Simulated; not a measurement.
BiCuP2S6:
```xyz
10
Lattice="6.2603 0.0000 0.0000 -3.1302 5.4216 0.0000 0.0000 0.0000 33.0000" Properties=species:S:1:pos:R:3 pbc="T T F"
P      0.0000     0.0000    17.5857
S      5.2444     1.6635    18.2251
S      1.9485     0.0480    18.2251
S      2.1975     3.7101    18.2251
Cu     0.0000     3.6144    17.8669
Bi     3.1302     1.8072    16.2250
P      0.0000     0.0000    15.3298
S     -1.9824     3.8592    14.7749
S      1.2032     5.2088    14.7749
S      0.7792     1.7752    14.7749
```
Free-standing layer in the xy plane with vacuum along z and no interaction between images.

Relaxed with r²SCAN+D4. Special points in fractions of this cell's reciprocal vectors: Γ (0.000, 0.000, 0.000); M (0.500, 0.000, 0.000); K (0.333, 0.333, 0.000).

Problem. List the band energies nearest the valence-band maximum at these points for DFT-r²SCAN+D4 with spin–orbit coupling with PAW potentials.

Solution. In eV from the valence-band maximum; about four levels below and three above (degenerate sets whole), none deeper than 8.9 eV; points with the same levels are listed once.

| k | below | above |
|---|---|---|
| Γ | -0.14 -0.14 -0.09 -0.09 | 1.97 1.97 2.88 2.88 |
| M | -0.52 -0.52 -0.14 -0.14 | 2.04 2.04 3.12 3.12 |
| K | -0.45 -0.39 -0.22 -0.17 | 1.74 2.09 2.59 |

Space group P3 (polar CuInP2S6-type). The layer was typed in or built on a layer type; whether it exists free-standing was not checked. The cell was relaxed with r²SCAN+D4 under the symmetry of its start; its stability against distortions is not shown here. The run is not spin-polarised.

Potentials: the later of the program's two PAW sets.
